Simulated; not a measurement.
Input:

Input:
```yaml
crystal:
  lattice:
    - [-1.65, 1.65, 1.65]
    - [1.65, -1.65, 1.65]
    - [1.65, 1.65, -1.65]
  atoms:
    - { symbol: Nb, position: [0.0, 0.0, 0.0] }
kpoints:
  mp_grid: { grid: [14, 14, 14] }
basis: { xc_grid: 2 }
hamiltonian:
  xc: lda
  pseudopotentials: { kind: paw }
scf:
  occupations: { method: gaussian, width: 0.1 }
relax:
  f_tol: 0.02
  max_steps: 150
  cell: {}
output: { eigenvalues: true }
```

Output (shortened):

```
Pseudopotential: Nb, paw, valence charge 13
Functional definition: SPW92
Crystal: 1 atoms, lattice volume = 17.968 Å³
Basis set: ecut = 420 eV, 369 PW (Γ), exchange–correlation on 40×40×40 points (8 copies of the dense FFT grid, shifted against one another)
Bands: 11, of which v1, the nominal top of the filled ones, is band 7 counted from 1 (6 counted from 0)
Symmetry: 48 space group operations
Space group: Im-3m (ITA 229), of the structure as read, at distance tolerance 2.6e-5 Å
k-points: 104 of 2744
SCF iter   1: F=—  HF=-4442.574156 eV  |F-HF|=—  |Δ(HF+E_count)|=         —  Δρ=6.66e-3  dr2=2.56e-3  ethr=1.77e-3  ⟨swp⟩=5.0  Hψ=6618  notcnv=0
preconditioner: auto → none
SCF iter   2: F=—  HF=-4442.573590 eV  |F-HF|=—  |Δ(HF+E_count)|=   5.66e-4  Δρ=3.15e-3  dr2=4.41e-4  ethr=1.97e-5  ⟨swp⟩=1.6  Hψ=2119  notcnv=0
SCF iter   3: F=—  HF=-4442.573501 eV  |F-HF|=—  |Δ(HF+E_count)|=   8.89e-5  Δρ=5.35e-4  dr2=2.63e-5  ethr=3.39e-6  ⟨swp⟩=2.0  Hψ=1680  notcnv=0
SCF iter   4: F=—  HF=-4442.573495 eV  |F-HF|=—  |Δ(HF+E_count)|=   6.89e-6  Δρ=1.02e-4  dr2=7.50e-7  ethr=2.02e-7  ⟨swp⟩=2.6  Hψ=1585  notcnv=0
iter 5 did not close the SCF: its close was put off for the readings that it lacked (scf_convergence_deferred on its scf_iter line)
SCF iter   5: F=-4442.573495 eV  HF=-4442.573495 eV  |F-HF|=7.06e-8  |Δ(HF+E_count)|=   2.22e-9  Δρ=3.21e-5  dr2=9.06e-8  ethr=5.77e-9  ⟨swp⟩=2.5  Hψ=1843  notcnv=0
SCF iter   6: F=-4442.573495 eV  HF=-4442.573495 eV  |F-HF|=3.52e-9  |Δ(HF+E_count)|=   4.05e-8  Δρ=7.26e-6  dr2=4.46e-9  ethr=6.97e-10  ⟨swp⟩=3.4  Hψ=4507  notcnv=0
SCF 1 converged in 6 iterations: F = -4442.573495 eV  dr2 = 4.46e-9
relax step   1: F+E_penalty+E_count = -4442.57349454 eV  Δ(F+E_penalty+E_count) = +0.000e0 eV  max|allowed force component| = 0.000e0 eV/Å  Δτ_max = 0.0000 Å  P = -8.222 GPa  Ω = 17.968 Å³  (6 SCF iters, dr2 threshold 1.00e-7 eV, accepted)
Crystal: 1 atoms, lattice volume = 15.467 Å³
Basis set: ecut = 420 eV, 321 PW (Γ), exchange–correlation on 40×40×40 points (8 copies of the dense FFT grid, shifted against one another)
iter 1 solved again at ethr=2.01e-5 eV; its pass at ethr=3.10e-3 eV (dr2=2.62e-3 eV) is discarded
SCF iter   1: F=—  HF=-4442.486640 eV  |F-HF|=—  |Δ(HF+E_count)|=         —  Δρ=5.98e-3  dr2=2.53e-3  ethr=2.01e-5  ⟨swp⟩=1.4  Hψ=8835  notcnv=0
preconditioner: auto → none
SCF iter   2: F=—  HF=-4442.486906 eV  |F-HF|=—  |Δ(HF+E_count)|=   2.66e-4  Δρ=2.32e-3  dr2=2.52e-4  ethr=1.95e-5  ⟨swp⟩=2.7  Hψ=1745  notcnv=0
SCF iter   3: F=—  HF=-4442.487152 eV  |F-HF|=—  |Δ(HF+E_count)|=   2.47e-4  Δρ=5.63e-4  dr2=1.58e-5  ethr=1.94e-6  ⟨swp⟩=1.0  Hψ=1144  notcnv=0
SCF iter   4: F=—  HF=-4442.487167 eV  |F-HF|=—  |Δ(HF+E_count)|=   1.42e-5  Δρ=2.29e-5  dr2=1.67e-8  ethr=7.69e-10  ⟨swp⟩=4.5  Hψ=5862  notcnv=0
SCF iter   5: F=-4442.487167 eV  HF=-4442.487167 eV  |F-HF|=1.75e-10  |Δ(HF+E_count)|=   4.93e-9  Δρ=2.65e-6  dr2=3.64e-10  ethr=1.28e-10  ⟨swp⟩=2.0  Hψ=3706  notcnv=0
SCF 2 converged in 5 iterations: F = -4442.487167 eV  dr2 = 3.64e-10
relax step   2: F+E_penalty+E_count = -4442.48716655 eV  Δ(F+E_penalty+E_count) = +8.633e-2 eV  max|allowed force component| = 0.000e0 eV/Å  Δτ_max = 0.0000 Å  P = +22.931 GPa  Ω = 15.467 Å³  energy of the carried Pulay correction = +2.767e-4 eV  (5 SCF …
Crystal: 1 atoms, lattice volume = 17.233 Å³
iter 1 solved again at ethr=1.53e-5 eV; its pass at ethr=3.10e-3 eV (dr2=1.99e-3 eV) is discarded
SCF iter   1: F=—  HF=-4442.595625 eV  |F-HF|=—  |Δ(HF+E_count)|=         —  Δρ=4.46e-3  dr2=1.86e-3  ethr=1.53e-5  ⟨swp⟩=1.0  Hψ=8839  notcnv=0
preconditioner: auto → none
SCF iter   2: F=—  HF=-4442.595618 eV  |F-HF|=—  |Δ(HF+E_count)|=   6.96e-6  Δρ=1.62e-3  dr2=1.42e-4  ethr=1.43e-5  ⟨swp⟩=2.9  Hψ=1767  notcnv=0
SCF iter   3: F=—  HF=-4442.595755 eV  |F-HF|=—  |Δ(HF+E_count)|=   1.37e-4  Δρ=4.94e-4  dr2=1.37e-5  ethr=1.09e-6  ⟨swp⟩=1.0  Hψ=1144  notcnv=0
SCF iter   4: F=—  HF=-4442.595767 eV  |F-HF|=—  |Δ(HF+E_count)|=   1.27e-5  Δρ=1.12e-5  dr2=4.36e-9  ethr=1.05e-7  ⟨swp⟩=1.0  Hψ=1144  notcnv=0
SCF iter   5: F=—  HF=-4442.595769 eV  |F-HF|=—  |Δ(HF+E_count)|=   1.80e-6  Δρ=3.09e-6  dr2=2.97e-10  ethr=3.36e-11  ⟨swp⟩=2.1  Hψ=1844  notcnv=0
SCF iter   6: F=—  HF=-4442.595769 eV  |F-HF|=—  |Δ(HF+E_count)|=  6.28e-11  Δρ=7.25e-7  dr2=2.26e-11  ethr=2.28e-12  ⟨swp⟩=2.0  Hψ=1575  notcnv=0
SCF iter   7: F=-4442.595769 eV  HF=-4442.595769 eV  |F-HF|=9.09e-13  |Δ(HF+E_count)|=  1.27e-11  Δρ=7.42e-8  dr2=2.22e-13  ethr=1.00e-12  ⟨swp⟩=4.5  Hψ=3641  notcnv=0
SCF 3 converged in 7 iterations: F = -4442.595769 eV  dr2 = 2.22e-13
relax step   3: F+E_penalty+E_count = -4442.59576927 eV  Δ(F+E_penalty+E_count) = -2.227e-2 eV  max|allowed force component| = 0.000e0 eV/Å  Δτ_max = 0.0000 Å  P = -1.212 GPa  Ω = 17.233 Å³  energy of the carried Pulay correction = +7.726e-5 eV  (7 SCF iters, accepted)
Crystal: 1 atoms, lattice volume = 17.112 Å³
iter 1 solved again at ethr=4.30e-8 eV; its pass at ethr=3.10e-3 eV (dr2=5.59e-6 eV) is discarded
SCF iter   1: F=—  HF=-4442.596210 eV  |F-HF|=—  |Δ(HF+E_count)|=         —  Δρ=2.82e-4  dr2=6.29e-6  ethr=4.30e-8  ⟨swp⟩=2.1  Hψ=7925  notcnv=0
preconditioner: auto → none
SCF iter   2: F=—  HF=-4442.596210 eV  |F-HF|=—  |Δ(HF+E_count)|=   2.84e-7  Δρ=1.11e-4  dr2=6.77e-7  ethr=4.30e-8  ⟨swp⟩=3.0  Hψ=1788  notcnv=0
SCF iter   3: F=-4442.596211 eV  HF=-4442.596211 eV  |F-HF|=2.63e-8  |Δ(HF+E_count)|=   4.92e-7  Δρ=2.89e-5  dr2=4.86e-8  ethr=7.69e-10  ⟨swp⟩=4.8  Hψ=4243  notcnv=0
SCF 4 converged in 3 iterations: F = -4442.596211 eV  dr2 = 4.86e-8
relax step   4: F+E_penalty+E_count = -4442.59621056 eV  Δ(F+E_penalty+E_count) = -4.413e-4 eV  max|allowed force component| = 0.000e0 eV/Å  Δτ_max = 0.0000 Å  P = +0.086 GPa  Ω = 17.112 Å³  energy of the carried Pulay correction = +9.029e-5 eV  (3 SCF iters, …
Crystal: 1 atoms, lattice volume = 17.120 Å³
iter 1 solved again at ethr=7.17e-11 eV; its pass at ethr=3.10e-3 eV (dr2=9.32e-9 eV) is discarded
SCF iter   1: F=—  HF=-4442.596212 eV  |F-HF|=—  |Δ(HF+E_count)|=         —  Δρ=1.21e-5  dr2=6.87e-9  ethr=7.17e-11  ⟨swp⟩=3.4  Hψ=8524  notcnv=0
preconditioner: auto → none
SCF iter   2: F=-4442.596212 eV  HF=-4442.596212 eV  |F-HF|=1.80e-9  |Δ(HF+E_count)|=   4.99e-9  Δρ=6.28e-6  dr2=1.78e-9  ethr=5.28e-11  ⟨swp⟩=3.0  Hψ=2927  notcnv=0
SCF 5 converged in 2 iterations: F = -4442.596212 eV  dr2 = 1.78e-9
relax step   5: F+E_penalty+E_count = -4442.59621185 eV  Δ(F+E_penalty+E_count) = -1.290e-6 eV  max|allowed force component| = 0.000e0 eV/Å  Δτ_max = 0.0000 Å  P =  0.000 GPa  Ω = 17.120 Å³  energy of the carried Pulay correction = +8.943e-5 eV  (2 SCF iters, …
Crystal: 1 atoms, lattice volume = 17.120 Å³
iter 1 solved again at ethr=3.63e-8 eV; its pass at ethr=3.10e-3 eV (dr2=4.72e-6 eV) is discarded
SCF iter   1: F=—  HF=-4442.596135 eV  |F-HF|=—  |Δ(HF+E_count)|=         —  Δρ=2.66e-5  dr2=1.00e-8  ethr=3.63e-8  ⟨swp⟩=3.2  Hψ=10009  notcnv=0
preconditioner: auto → none
SCF iter   2: F=—  HF=-4442.596136 eV  |F-HF|=—  |Δ(HF+E_count)|=   3.80e-7  Δρ=1.32e-5  dr2=2.43e-9  ethr=7.70e-11  ⟨swp⟩=1.7  Hψ=1311  notcnv=0
SCF iter   3: F=-4442.596136 eV  HF=-4442.596136 eV  |F-HF|=1.82e-12  |Δ(HF+E_count)|=   5.48e-9  Δρ=1.65e-7  dr2=7.13e-13  ethr=1.00e-12  ⟨swp⟩=5.0  Hψ=4966  notcnv=0
SCF 6 converged in 3 iterations: F = -4442.596136 eV  dr2 = 7.13e-13
relax step   6: F+E_penalty+E_count = -4442.59613559 eV  Δ(F+E_penalty+E_count) = +7.626e-5 eV  max|allowed force component| = 0.000e0 eV/Å  Δτ_max = 0.0000 Å  P = -0.005 GPa  Ω = 17.120 Å³  stress off target by 5.44e-3 GPa  SCF on the basis re-selected at …
basis re-selected at this cell: Δ(F+E_penalty+E_count) = +7.626e-5 eV, ΔP = -0.005 GPa vs the last step
SCF converged after 3 iterations
Stability not checked: this state was not tested for a lower state beside it, because too few of the mixer's solves of this state at the end of the SCF gave a …
Free energy (F): -4442.596136 eV
Harris-Foulkes:  -4442.596136 eV  (|F-HF|=1.82e-12)
Internal energy: -4442.588756 eV  (E = F + TS)
E sigma→0 (E₀):  -4442.592446 eV
Entropy (-TS):   -0.007380 eV (-7.380 meV/atom)
Fermi energy:    18.597505 eV
--- Per-component energies (eV) ---
  E_band       = -56.113707
  E_kinetic    = 397.553694
  E_local      = -668.919288  (includes V_loc(G=0)·N_el)
  E_nonlocal   = 124.911656
  E_hartree    = 207.710437
  E_xc         = -175.209470
  E_vxc        = -213.654082  (∫ρ·V_xc dr)
  E_paw        = -2965.394234  (= ΣΔE_a)
  E_vpaw       = -111.426560  (= ΣTr[D̂ρ^β])
  E_aug_tail   = 0.000006  (compensation charges beyond the density's cutoff)
  E_ewald      = -1363.667251
  E_core_change = 0.425694  (= ΣΔE_core)
  E_smearing   = -0.007380  (= −TS)
  E_closure    = 0.000000  (closes the sum)
  Σ components = -4442.596136   (vs F -4442.596136, Δ=0.00e0)
  [band-id]    e_kinetic+e_local+e_nonlocal+2·e_hartree+e_vxc+e_vpaw+e_augmentation_tail = -56.113700   (vs E_band -56.113707, Δ=6.46e-6)
--- Forces (eV/Å), atoms counted from 1 ---
  atom   1  Nb     0.00000000     0.00000000     0.00000000
  max |Σ_I F_I| component: 0.0 eV/Å
--- Stress (GPa, compression-positive) ---
       -0.005440       0.000000       0.000000
        0.000000      -0.005440       0.000000
        0.000000       0.000000      -0.005440
  P = ⅓ Tr σ = -0.0054 GPa (-0.054 kbar)
--- Band table (eV; the first three rows and the last of 104) ---
  k-point 0: bands = ["-35.5828", "-10.8184", "-10.8184", "-10.8184", "12.5689", "18.8939", "18.8939", "18.8939", "21.9695", "21.9695", "32.8652"]
  k-point 1: bands = ["-35.5681", "-10.9049", "-10.8444", "-10.8192", "12.7924", "18.7546", "18.8602", "19.1104", "21.7554", "21.9693", "33.0523"]
  k-point 2: bands = ["-35.5266", "-11.1425", "-10.9164", "-10.8216", "13.4061", "18.3898", "18.7058", "19.7462", "21.4041", "21.9872", "33.4495"]
  k-point 103: bands = ["-35.0655", "-11.9078", "-11.9078", "-11.9078", "14.5311", "14.5311", "24.5482", "24.5482", "24.5482", "28.0679", "28.0679"]
--- Relaxed structure (5 steps of the walk, 4 accepted, 1 SCFs on fresh bases) ---
  F+E_penalty+E_count = -4442.59613559 eV   max|allowed force component| = 0.000e0 eV/Å   (the final SCF, on the basis selected at the relaxed cell)
  cell:  # Å, volume = 17.1199 Å³
    - [-1.6236036455138192, 1.6236036455138192, 1.6236036455138192]
    - [1.6236036455138192, -1.6236036455138192, 1.6236036455138192]
    - [1.6236036455138192, 1.6236036455138192, -1.6236036455138192]
  atoms:
    - { symbol: Nb, position: [0.0, 0.0, 0.0] }
```

Cost: very roughly 8 core-seconds on shared cores.

The cell was relaxed with LDA under the symmetry of its start. The run is not spin-polarised. Scalar-relativistic: spin–orbit coupling is off unless named, which matters more the heavier the elements.

Potentials: the later of the program's two PAW sets.

The program is a plane-wave DFT code.
